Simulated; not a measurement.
A film clamped on a beam works by its effective transverse coefficient e₃₁,f, which adds the part that comes from the free strain along the normal.

AlN serves as the reference. c-oriented films; the sign of axis 3 is chosen so that e₃₃ is positive. Field 50 V/μm.

Methods, by column: e₃₁, e₃₃, C₁₃, C₃₃: r²SCAN, relaxed-ion tensors by finite strain, axis 3 along c; ε₃₃: r²SCAN, linear response at fixed cell.

Model phases, started by placing the elements on a structure type or from a typed cell, with no claim that they are known: 4H-CdS; 6H-GaN. Runs started from generated or typed cells of the structure named: ZnO; AlN. Spin–orbit coupling is left out unless named.

```tsv
crystal	e₃₁ (C/m²)	e₃₃ (C/m²)	C₁₃ (GPa)	C₃₃ (GPa)	ε₃₃ (static)
ZnO (wurtzite)	−0.64	1.27	113	221	9.66
LiTaO3 (R3c)	0.02	1.69	85	285	33.9
4H-CdS	−0.20	0.39	44	94	9.17
AlN (wurtzite), reference	−0.58	1.49	105	385	9.12
6H-GaN	−0.27	0.51	91	408	10.3
```

The figures follow from the printed values by these rules: e₃₁,f = e₃₁ − e₃₃ C₁₃/C₃₃; d₃₃,f = e₃₃/C₃₃; stress = |e₃₁,f| × field; figure = e₃₁,f²/(ε₀ε₃₃) = e₃₁,f²/(0.008854 ε₃₃) in GPa.

Q: Work out e₃₁,f, d₃₃,f, film stress and harvesting figure for LiTaO3.

A: 
1. e₃₁,f = 0.02 − 1.69 × 85/285 = −0.484 C/m²
2. d₃₃,f = 1000 × 1.69/285 = 5.9 pm/V
3. film stress: |−0.484| × 50 = 24 MPa
4. harvesting figure: (−0.484)²/(0.008854 × 33.9) = 0.78 GPa

Q: Which order results for harvesting figure (highest first)?

A: The same steps for every row:

```tsv
crystal	e₃₁,f (C/m²)	d₃₃,f (pm/V)	film stress (MPa)	harvesting figure (GPa)
ZnO (wurtzite)	−1.289	5.7	64	19
LiTaO3 (R3c)	−0.484	5.9	24	0.78
4H-CdS	−0.383	4.1	19	1.8
AlN (wurtzite), reference	−0.986	3.9	49	12
6H-GaN	−0.384	1.3	19	1.6
```

Ranking by harvesting figure, highest first: ZnO (19 ×/÷ 1.26), AlN (12 ×/÷ 1.26), 4H-CdS (1.8 ×/÷ 1.26) ≈ 6H-GaN (1.6 ×/÷ 1.27), LiTaO3 (0.78 ×/÷ 1.38). The ×/÷ follows from allowances picked for this note (e₃₁ 12 %, e₃₃ 12 %, C₁₃ 5 %, C₃₃ 5 %, ε₃₃ 8 %, 12 % for the model), carried to first order in the logarithm and added in quadrature; ≈ joins neighbours closer than their two factors, as logarithms, added in quadrature. On this figure 1 of 4 candidates do clearly better than the reference.

Single-domain 0 K values; domain walls add much in ferroelectric films. Where several phases of a formula are at hand, those over 0.1 eV/atom above the lowest were not drawn (by r²SCAN where it compared them, else by the largest value; a layered or molecular lowest phase counts only with a dispersion term); other phases could lie lower still. The rows are a sample and no shortlist: familiar crystals first, some related and some not, whatever their agreement with measurement; tables with many equal figures were not kept. Limits of the draw: polar uniaxial crystals, |e₃₃| over 0.1 C/m², ε₃₃ under 300; no unfamiliar magnets, and cubic perovskites only if shown or known to be stable. As a rule kept out of such tables: 4f compounds, open-shell compounds run without a Hubbard term, cells found unstable in the tests at hand, cells close to a higher symmetry, and runs set to a pressure or over 12 % in volume from the crystal's fullest run.
